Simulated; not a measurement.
ZrSiO4 in space group I4_1/amd (No. 141; Zr on 4a, Si on 4b, O on 16h), PBE in a plane-wave PAW code, all energies at zero smearing, with the estimated change up to a 700 eV cutoff added, with one set of potentials and settings (totals compare only within such a set). Cell of 12 atoms (2 Zr, 2 Si, 8 O): -14196.488 eV.

```csv
element,reference phase,E (eV/atom)
Zr,"P6_3/mmc, 2 atoms in the cell",-4183.8362
Si,"Fd-3m, 2 atoms in the cell",-635.8096
O,"C2/m, 4 atoms in the cell, spin-polarised",-565.0000
```

Formation energy per atom, worked out: (-14196.488 − 2×(-4183.8362) − 2×(-635.8096) − 8×(-565.0000))/12 = -3.100 eV/atom (-299 kJ per mol of atoms), at 0 K, without zero-point energy or fitted corrections.

The cell was relaxed with PBE under the symmetry of its start. No spin polarisation was allowed. The references are the lowest solids computed at this level, not always the standard phases (solids in place of the gases).

Potentials: the later of the program's two PAW sets.
